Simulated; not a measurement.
PbS:
```
CELL_PARAMETERS angstrom
      2.07062    -5.91223     0.00000
      2.07062     5.91223     0.00000
      0.00000     0.00000     4.26098
ATOMIC_POSITIONS crystal
  Pb 0.87138 0.12862 0.75000
  Pb 0.12862 0.87138 0.25000
  S  0.64474 0.35526 0.75000
  S  0.35526 0.64474 0.25000
```

Relaxed with r²SCAN+D4.

Q: Give charges and volumes of the independent atoms from Bader basins, r²SCAN+D4 in a plane-wave PAW code.

A: 

```csv
atom,Bader charge (e),Bader volume (Å³)
Pb1,+1.03,24.5
S3,-1.03,27.6
```

Space group Cmcm. The first step of the workflow began from a Materials Project structure, measured or hypothetical; the Crystallography Open Database copy checked does not list it. It is not the phase usual at ambient conditions (space group No. 225). Symmetry was held in the r²SCAN+D4 relaxation; its stability against distortions is not shown here. Scalar-relativistic: spin–orbit coupling is off unless named, which matters more the heavier the elements.

Potentials: the later of the program's two PAW sets.
